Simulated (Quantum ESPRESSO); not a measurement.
# Band energies of LiOH

```xyz
6
Lattice="4.0881 0.0000 0.0000 0.0000 2.4785 2.4781 0.0000 -2.4785 2.4781" Properties=species:S:1:pos:R:3 pbc="T T T"
H      0.2386    -1.2392     3.4482
H      3.8495     1.2392     3.4482
Li     2.0441     0.0000     2.2130
Li     2.0441     0.0000     4.6911
O      1.2018    -1.2392     3.4526
O      2.8863     1.2392     3.4526
```

norm-conserving PBEsol (Quantum ESPRESSO, 84 Ry, without SOC); path ΓXMΓZRAZ,XR,MA; energies in eV from the valence-band maximum.

```
k (1/Å)  point  band 6  band 7  band 8  band 9  band 10  band 11  band 12  band 13
-------  -----  ------  ------  ------  ------  -------  -------  -------  -------
0.00         Γ   -3.58   -1.59   -1.59    0.00     0.00     4.24     6.28    13.02
0.67             -4.10   -1.65   -1.14   -1.04    -0.42     6.18     7.53    10.64
0.90         X   -4.34   -1.49   -1.49   -0.72    -0.72     7.11     7.11    11.00
1.43             -4.39   -1.71   -1.71   -0.53    -0.52     6.57     6.57    11.22
1.79         M   -4.41   -1.84   -1.84   -0.39    -0.39     6.27     6.27    10.96
2.15             -4.28   -1.79   -1.60   -0.73    -0.32     6.13     6.92    11.13
2.88             -3.63   -1.60   -1.56   -0.15    -0.02     4.42     6.43    12.74
3.06         Γ   -3.58   -1.59   -1.59    0.00     0.00     4.24     6.28    13.02
3.64             -4.31   -1.32   -1.32   -0.29    -0.29     5.30     8.40    12.00
3.83         Z   -4.50   -1.26   -1.26   -0.35    -0.35     5.49     8.98    11.89
4.37             -4.83   -1.07   -0.99   -0.73    -0.45     6.44     9.55    10.23
4.73         R   -4.96   -0.96   -0.96   -0.67    -0.67     7.91     7.91    11.42
4.90             -4.95   -0.98   -0.98   -0.72    -0.72     8.03     8.03    11.12
5.62         A   -4.84   -1.21   -1.21   -1.14    -1.14     9.06     9.06    10.23
6.26             -4.85   -1.19   -0.96   -0.79    -0.67     6.87     9.58    10.56
6.89         Z   -4.50   -1.26   -1.26   -0.35    -0.35     5.49     8.98    11.89
6.89         X   -4.34   -1.49   -1.49   -0.72    -0.72     7.11     7.11    11.00
7.35             -4.77   -1.12   -1.12   -0.69    -0.69     7.69     7.69    10.93
7.66         R   -4.96   -0.96   -0.96   -0.67    -0.67     7.91     7.91    11.42
7.66         M   -4.41   -1.84   -1.84   -0.39    -0.39     6.27     6.27    10.96
7.81             -4.45   -1.81   -1.81   -0.43    -0.43     6.46     6.46    10.86
8.43         A   -4.84   -1.21   -1.21   -1.14    -1.14     9.06     9.06    10.23
```

The PBEsol gap is direct, 4.24 eV at Γ.

Geometry relaxed with PBE+D3(BJ).

The structure is a Materials Project entry; no match was found in the copy of COD used, and its stability was not checked.

Letters of k points follow the standard setting of the lattice, whose axes may be ordered differently from the printed cell.
